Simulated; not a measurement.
A geometry of TaRu away from equilibrium: step 2 of the relaxation of a relaxed TaRu cell, doubled along one cell vector, shaken by Gaussian noise of σ = 0.08 Å a coordinate. The numbers are results of PBE (plane waves to 420 eV, PAW, scalar-relativistic), not measurements. Γ-centred k-mesh 10×10×6 on the run's cell (coarser than for final values), Fermi–Dirac smearing 0.05 eV. The plane waves were selected for a different cell earlier on the path.

```yaml
crystal:
  lattice:
    - [3.73451, -0.00747, -0.01367]
    - [-1.87373, 3.18790, 0.00599]
    - [-0.02212, -0.00157, 6.03785]
  atoms:
    - { symbol: Ta, position: [0.99514, 0.96329, 0.01762] }
    - { symbol: Ta, position: [0.00986, 0.97596, 0.49116] }
    - { symbol: Ru, position: [0.67584, 0.32079, 0.24748] }
    - { symbol: Ru, position: [0.65990, 0.30527, 0.75830] }
```

### Question
Give the Cartesian forces on all atoms (eV/Å).

### Answer
```csv
atom,Fx,Fy,Fz
Ta1,-0.11,0.67,-2.30
Ta2,-0.27,0.26,2.08
Ru3,0.09,-0.86,0.80
Ru4,0.29,-0.06,-0.58
```

The path ends in P4/mmm (No. 123). No spin polarisation in the result.

Of the parent cell (P-6m2 (No. 187)): it is a generated cell of TaRu: the first start was made by placing the elements on the sites of a structure type, and the end was not matched to a known phase here, so it may be hypothetical.

The first start was generated by placing the elements on the sites of a structure type. A measured structure of TaRu has the same space group, P4/mmm (No. 123); the sites were not compared with it.
